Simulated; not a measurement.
## Ti$_{3}$C$_{2}$O$_{2}$ as a free-standing sheet: computed properties

Ti3C2O2:
```yaml
crystal:
  lattice:
    - [3.02334, 0.00000, 0.00000]
    - [-1.51167, 2.61829, 0.00000]
    - [0.00000, 0.00000, 40.00000]
  atoms:
    - { symbol: O, position: [0.00000, 0.00000, 0.41359] }
    - { symbol: Ti, position: [0.33333, 0.66667, 0.43588] }
    - { symbol: C, position: [0.66667, 0.33333, 0.46869] }
    - { symbol: Ti, position: [0.00000, 0.00000, 0.50000] }
    - { symbol: C, position: [0.33333, 0.66667, 0.53131] }
    - { symbol: Ti, position: [0.66667, 0.33333, 0.56412] }
    - { symbol: O, position: [0.00000, 0.00000, 0.58641] }
```
Free-standing layer in the xy plane with vacuum along z and no interaction between images.

Method: the unnamed program at the r²SCAN+D4 level (PAW). Lattice and atoms are relaxed at this level; other levels are named.

### Structure

```yaml
In-plane lattice: a = 3.023 Å
distance_between_the_outermost_nuclei: 6.91 Å
```

### Electronic structure

```yaml
electronic_character: metallic
work_function: 5.87 eV
```

### Charges

```yaml
bader_charges: O -1.18, Ti +1.82 to +2.07, C -1.79 e
```

Space group P-3m1 (M3X2T2 MXene-type). The layer was typed in or built on a layer type; whether it exists free-standing was not checked. Symmetry was held in the r²SCAN+D4 relaxation; whether a distortion lowers the energy is not shown. The run is not spin-polarised. Without spin polarisation and U, an open-shell compound can come out a false metal.

Potentials: the later of the program's two PAW sets.
